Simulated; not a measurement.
Input:

Input:
```yaml
crystal:
  lattice:
    - [0.0, 2.297296792, 2.297296792]
    - [2.297296792, 0.0, 2.297296792]
    - [2.297296792, 2.297296792, 0.0]
  atoms:
    - { symbol: Zr, position: [0.5, 0.5, 0.5] }
    - { symbol: N, position: [0.0, 0.0, 0.0] }
kpoints:
  mp_grid: { grid: [15, 15, 15] }
  band_path:
    path:
      - [[0.0, 0.0, 0.0], [0.5, 0.0, 0.5], [0.625, 0.25, 0.625]]  # Γ-X-U
      - [[0.375, 0.375, 0.75], [0.0, 0.0, 0.0], [0.5, 0.5, 0.5], [0.5, 0.25, 0.75], [0.5, 0.0, 0.5]]  # K-Γ-L-W-X
    npoints: 18
basis: { xc_grid: 2 }
hamiltonian:
  xc: pbe
  pseudopotentials: { kind: paw }
scf:
  n_extra_bands: 8
  convergence: { dr2_threshold: 0.0000000001 }
  occupations: { method: gaussian, width: 0.05 }
checkpoint: { write: metal.run }
output:
  forces: true
  stress: true
  eigenvalues: true
  cutoff_correction: 700 eV
  dos:
    e_range: [-15.0, 12.0]
    de: 0.05
    nscf_kmesh: { grid: [23, 23, 23] }
    projected: { site_lists: { cell: [N, Zr] } }
```

Output (shortened):

```
Pseudopotential: Zr, paw, valence charge 12
Pseudopotential: N, paw, valence charge 5
Functional definition: PBE
Crystal: 2 atoms, lattice volume = 24.248 Å³
Basis set: ecut = 420 eV, 459 PW (Γ), exchange–correlation on 48×48×48 points (8 copies of the dense FFT grid, shifted against one another)
Bands: 17, of which v1, the nominal top of the filled ones, is band 9 counted from 1 (8 counted from 0)
Symmetry: 48 space group operations
Space group: Fm-3m (ITA 225), of the structure as read, at distance tolerance 2.9e-5 Å
k-points: 120 of 3375
SCF iter   1: F=—  HF=-4571.311094 eV  |F-HF|=—  |Δ(HF+E_count)|=         —  Δρ=1.21e-3  dr2=3.99e-4  ethr=1.77e-3  ⟨swp⟩=5.0  Hψ=9662  notcnv=0  defer=73
preconditioner: auto → none
SCF iter   2: F=—  HF=-4571.310807 eV  |F-HF|=—  |Δ(HF+E_count)|=   2.87e-4  Δρ=8.43e-4  dr2=2.18e-4  ethr=2.35e-6  ⟨swp⟩=2.5  Hψ=3688  notcnv=0  defer=111
SCF iter   3: F=—  HF=-4571.310790 eV  |F-HF|=—  |Δ(HF+E_count)|=   1.68e-5  Δρ=1.42e-4  dr2=3.74e-6  ethr=1.28e-6  ⟨swp⟩=2.0  Hψ=2227  notcnv=0  defer=111
SCF iter   4: F=—  HF=-4571.310787 eV  |F-HF|=—  |Δ(HF+E_count)|=   3.78e-6  Δρ=3.09e-5  dr2=4.25e-8  ethr=2.20e-8  ⟨swp⟩=2.1  Hψ=2708  notcnv=0  defer=111
SCF iter   5: F=—  HF=-4571.310787 eV  |F-HF|=—  |Δ(HF+E_count)|=   9.78e-8  Δρ=5.85e-6  dr2=2.38e-9  ethr=2.50e-10  ⟨swp⟩=2.2  Hψ=2273  notcnv=0  defer=111
SCF iter   6: F=—  HF=-4571.310787 eV  |F-HF|=—  |Δ(HF+E_count)|=   7.52e-9  Δρ=8.17e-7  dr2=1.19e-10  ethr=1.40e-11  ⟨swp⟩=2.1  Hψ=2282  notcnv=0  defer=111
SCF iter   7: F=-4571.310787 eV  HF=-4571.310787 eV  |F-HF|=1.82e-12  |Δ(HF+E_count)|=  1.82e-11  Δρ=1.39e-7  dr2=2.04e-12  ethr=1.00e-12  ⟨swp⟩=7.0  Hψ=7284  notcnv=0
SCF 1 converged in 7 iterations: F = -4571.310787 eV  dr2 = 2.04e-12
NSCF: frozen V_eff on 110 k-points
NSCF: frozen V_eff on 364 k-points
SCF converged after 7 iterations
Free energy (F): -4571.310787 eV
Harris-Foulkes:  -4571.310787 eV  (|F-HF|=1.82e-12)
Internal energy: -4571.309940 eV  (E = F + TS)
E sigma→0 (E₀):  -4571.310364 eV
Entropy (-TS):   -0.000846 eV (-0.423 meV/atom)
Estimated correction to a cutoff of 700 eV: -0.005105 eV
Fermi energy:    17.582124 eV
--- Per-component energies (eV) ---
  E_band       = -27.956208
  E_kinetic    = 467.146858
  E_local      = -626.473131  (includes V_loc(G=0)·N_el)
  E_nonlocal   = 123.143549
  E_hartree    = 188.551555
  E_xc         = -224.168978
  E_vxc        = -270.613704  (∫ρ·V_xc dr)
  E_paw        = -3080.400966  (= ΣΔE_a)
  E_vpaw       = -98.262992  (= ΣTr[D̂ρ^β])
  E_aug_tail   = 0.000118  (compensation charges beyond the density's cutoff)
  E_ewald      = -1419.108945
  E_smearing   = -0.000846  (= −TS)
  E_closure    = 0.000000  (closes the sum)
  Σ components = -4571.310787   (vs F -4571.310787, Δ=0.00e0)
  [band-id]    e_kinetic+e_local+e_nonlocal+2·e_hartree+e_vxc+e_vpaw+e_augmentation_tail = -27.956193   (vs E_band -27.956208, Δ=1.54e-5)
--- Forces (eV/Å), atoms counted from 1 ---
  atom   1  Zr     0.00000000     0.00000000     0.00000000
  atom   2  N      0.00000000     0.00000000     0.00000000
  max |Σ_I F_I| component: 0.0 eV/Å
--- Stress (GPa, compression-positive) ---
        0.000907       0.000000       0.000000
        0.000000       0.000907       0.000000
        0.000000       0.000000       0.000907
  P = ⅓ Tr σ = 0.0009 GPa (0.009 kbar)
--- Band table (eV; the first three rows and the last of 120) ---
  k-point 0: bands = ["-32.0405", "-9.6690", "-9.6690", "-9.6690", "1.3083", "14.9146", "14.9146", "14.9146", "17.1668", "17.1668", "17.1668", "19.1325", "19.1325", "20.3766", "26.7148", "39.9187", "39.9187"]
  k-point 1: bands = ["-32.0347", "-9.7239", "-9.6731", "-9.6731", "1.3978", "14.5247", "14.6505", "14.6505", "17.3031", "17.3031", "17.3031", "19.4630", "19.4630", "20.6455", "27.0130", "38.7979", "39.3220"]
  k-point 2: bands = ["-32.0181", "-9.8755", "-9.6844", "-9.6844", "1.6509", "13.6636", "14.0698", "14.0698", "17.5565", "17.6518", "17.6518", "20.2934", "20.2934", "21.3306", "27.8297", "37.0212", "37.8676"]
  k-point 119: bands = ["-31.8591", "-10.3252", "-10.2951", "-10.0543", "2.4466", "12.1001", "12.8160", "12.8318", "18.2577", "18.9290", "22.0065", "22.1767", "23.4660", "28.8876", "29.0792", "29.5913", "33.0479"]
```

Cost: roughly 13 core-seconds on shared cores.

The cell was relaxed with PBE under the symmetry of its start. No spin polarisation was allowed. With an odd number of electrons in the cell and no spin polarisation, the count alone makes it a metal. Spin–orbit coupling is left out wherever it is not named.

Potentials: the later of the program's two PAW sets.

The program is a plane-wave DFT code.
